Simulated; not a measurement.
Ag2S in space group Cmcm (No. 63; Ag on 4c, Ag on 4b, S on 4c) at seven volumes, PBEsol in a plane-wave PAW code, shape and atoms relaxed at each. One row is withheld.

```json
[
 {"V (Å³/atom)": "17.634", "P (GPa)": "2.91", "gap on the k-mesh (eV)": "0.28"},
 {"V (Å³/atom)": "18.215", "P (GPa)": "1.82", "gap on the k-mesh (eV)": "0.51"},
 {"V (Å³/atom)": "18.797", "P (GPa)": "0.80", "gap on the k-mesh (eV)": "0.75"},
 {"V (Å³/atom)": "19.378", "P (GPa)": "0.00", "gap on the k-mesh (eV)": "0.95"},
 {"V (Å³/atom)": "19.959", "P (GPa)": "-0.34", "gap on the k-mesh (eV)": "0.93"},
 {"V (Å³/atom)": "20.541", "P (GPa)": "?", "gap on the k-mesh (eV)": "?"},
 {"V (Å³/atom)": "21.122", "P (GPa)": "-1.05", "gap on the k-mesh (eV)": "0.84"}
]
```

Problem. Fit the shown pressures and predict the withheld one.

Solution. P = (3/2)B₀(x^(7/2) − x^(5/2))[1 + (3/4)(B′ − 4)(x − 1)] with x = (V₀/V)^(2/3). Least squares on the six rows gives V₀ = 19.485 Å³/atom, B₀ = 19.1 GPa, B′ = 9.15. At V = 20.541, x = 0.9654 and P = -0.79 GPa. The run itself gave -0.65 GPa.

Problem. Do the same for the gap.

Solution. A parabola in y = ln(V/V₀) gives E_g = 0.91 + (2.5)y + (-41)y² eV; at y = 0.0528 that is 0.93 eV. The run gave 0.88 eV, so one smooth curve does not hold; the edges may move to other bands or points.

The first step of the workflow began from a Materials Project structure, measured or hypothetical; the Crystallography Open Database copy checked does not list it. COD files the formula under space group No. 4, 14, so this cell is another polymorph or a model. Its standing as an ambient phase is unchecked. The cell was relaxed with PBEsol under the symmetry of its start; its stability against distortions is not shown here. No spin polarisation was allowed. Spin–orbit coupling is left out wherever it is not named.

Potentials: the later of the program's two PAW sets.
